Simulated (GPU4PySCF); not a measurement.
## What different calculations give for C10H10Cl2Hf (SMILES [Cl][Hf+2][Cl].c1cc[cH-]c1.c1cc[cH-]c1)

**Molecular properties.** Dipole moment: 4.23 D (PBE/def2-TZVPD, GPU4PySCF) [1]. Dipole moment: 4.57 D (ωB97M-V/def2-TZVPD, GPU4PySCF) [1]. Highest occupied level: -5.96 eV (PBE/def2-TZVPD, GPU4PySCF) [1]. Highest occupied level: -9.01 eV (ωB97M-V/def2-TZVPD, GPU4PySCF) [1]. Mean static polarisability: 170 bohr³ (PBE/def2-TZVPD, GPU4PySCF) [1]. Mean static polarisability: 164 bohr³ (ωB97M-V/def2-TZVPD, GPU4PySCF) [1]. Orbital gap: 3.59 eV (PBE/def2-TZVPD, GPU4PySCF) [1]. Orbital gap: 9.43 eV (ωB97M-V/def2-TZVPD, GPU4PySCF) [1].

[1] gas phase, geometry ωB97X-D3(BJ)/def2-TZVP.

Read each number with its level of theory.
